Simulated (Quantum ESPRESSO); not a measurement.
Field gradients of KNa(BH₄)₂ from PBE PAW (JTH datasets; density from pw.x of a modified build of Quantum ESPRESSO, gradients reconstructed from it by a script). The input of pw.x:

```
&CONTROL
  calculation = 'scf'
  prefix = 'x'
  pseudo_dir = './pseudo'
  outdir = './out'
  tprnfor = .true.
/
&SYSTEM
  ibrav = 0
  nat = 12
  ntyp = 4
  ecutwfc = 60
  ecutrho = 240
  occupations = 'fixed'
  nbnd = 20
/
&ELECTRONS
  conv_thr = 1e-11
/
ATOMIC_SPECIES
K 39.098 K.GGA_PBE-JTH.UPF
Na 22.990 Na.GGA_PBE-JTH.UPF
B 10.810 B.GGA_PBE-JTH.UPF
H 1.008 H.GGA_PBE-JTH.UPF
CELL_PARAMETERS angstrom
    2.299385076608     1.327550592950     6.989553000000
   -2.299385076608     1.327550592950     6.989553000000
    0.000000000000    -2.655101185901     6.989553000000
ATOMIC_POSITIONS crystal
K      0.500000000000     0.500000000000     0.500000000000
Na     0.000000000000     0.000000000000     0.000000000000
B      0.738656000000     0.738656000000     0.738656000000
B      0.261344000000     0.261344000000     0.261344000000
H      0.680316000000     0.680316000000     0.680316000000
H      0.319684000000     0.319684000000     0.319684000000
H      0.468210000000     0.903968000000     0.903968000000
H      0.531790000000     0.096032000000     0.096032000000
H      0.903968000000     0.468210000000     0.903968000000
H      0.096032000000     0.531790000000     0.096032000000
H      0.903968000000     0.903968000000     0.468210000000
H      0.096032000000     0.096032000000     0.531790000000
K_POINTS automatic
6 6 6 0 0 0
```
Geometry: a computed entry of the Materials Project; it was not checked against measured cells. It is KNa(BH4)2 in R-3m; whether this form has been observed was not checked. Stability against distortions was not tested.

Vzz is the sum of three terms, each taken along its main axis: the smooth valence density, the ions (nucleus and frozen core) with the augmentation charges of all other spheres, and the all-electron minus smooth density in the atom's own sphere. The split hangs on the datasets.  Cores are frozen. Against all-electron runs on small test molecules, this scheme's |Vzz| missed by +19 % on B, −3 to +1 % on H.

```tsv
site	smooth valence density	ions and other spheres	own sphere	Vzz (a.u.)
B (atoms 3, 4)	-0.013	0.000	___	___
H1 (atoms 5, 6)	-0.273	0.454	___	___
H2 (atoms 7, 8, 9, 10, 11, 12)	-0.258	0.434	___	___
```

Task: Fill in the missing entries.

Result: 
- B (atoms 3, 4), own sphere: -0.012
- B (atoms 3, 4), Vzz (a.u.): -0.026
- H1 (atoms 5, 6), own sphere: -0.001
- H1 (atoms 5, 6), Vzz (a.u.): 0.181
- H2 (atoms 7, 8, 9, 10, 11, 12), own sphere: -0.001
- H2 (atoms 7, 8, 9, 10, 11, 12), Vzz (a.u.): 0.176
